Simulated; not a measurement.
The relaxed structure here is a generated cell of TaRu: the first start was made by placing the elements on the sites of a structure type, and the end was not matched to a known phase here, so it may be hypothetical.

A relaxed cell of TaRu (P6₃/mmc (No. 194)), relaxed on a k-mesh at least as fine as the one used below. All values below come from PBE (plane waves to 420 eV, PAW, scalar-relativistic). Γ-centred k-mesh 13×13×2 on the run's cell (coarser than for final values), Fermi–Dirac smearing 0.05 eV.

```yaml
crystal:
  lattice:
    - [2.89590, 0.00000, 0.00000]
    - [-1.44795, 2.50792, 0.00000]
    - [0.00000, 0.00000, 17.65160]
  atoms:
    - { symbol: Ta, position: [0.66667, 0.33333, 0.37500] }
    - { symbol: Ta, position: [0.66667, 0.33333, 0.87500] }
    - { symbol: Ta, position: [0.33333, 0.66667, 0.12500] }
    - { symbol: Ta, position: [0.33333, 0.66667, 0.62500] }
    - { symbol: Ru, position: [0.00000, 0.00000, 0.00000] }
    - { symbol: Ru, position: [0.00000, 0.00000, 0.50000] }
    - { symbol: Ru, position: [0.00000, 0.00000, 0.25000] }
    - { symbol: Ru, position: [0.00000, 0.00000, 0.75000] }
```

Every atom was then displaced, and the forces became (eV/Å):

| atom | Fx | Fy | Fz |
|---|---|---|---|
| Ta1 | 0.02 | 0.04 | -0.05 |
| Ta2 | -0.45 | 0.20 | -1.10 |
| Ta3 | 0.07 | 0.31 | 0.51 |
| Ta4 | 0.12 | -0.07 | -0.89 |
| Ru5 | 0.31 | -0.45 | 0.05 |
| Ru6 | -0.13 | 0.06 | 0.47 |
| Ru7 | 0.00 | 0.01 | -0.26 |
| Ru8 | 0.06 | -0.10 | 1.27 |

### Question
Which atom was moved farthest relative to the others, and in which direction?

### Answer
Ru5, by (-0.13, 0.24, 0.03) Å (0.28 Å, mean shift removed); the next is Ta2 with 0.16 Å. Its force makes an angle of 168° with its move.

All displacements (Å):

```csv
atom,ux,uy,uz
Ta1,-0.043,-0.060,-0.005
Ta2,0.073,-0.162,0.056
Ta3,0.035,-0.150,0.000
Ta4,-0.160,-0.049,0.017
Ru5,-0.149,0.191,0.020
Ru6,0.108,-0.083,-0.051
Ru7,0.024,-0.104,0.018
Ru8,-0.043,-0.008,-0.110
```

The undisplaced cell is probably no minimum: from this displacement the run went on to P4/mmm (No. 123), 0.29 eV/atom below it.

No spin polarisation in the result.
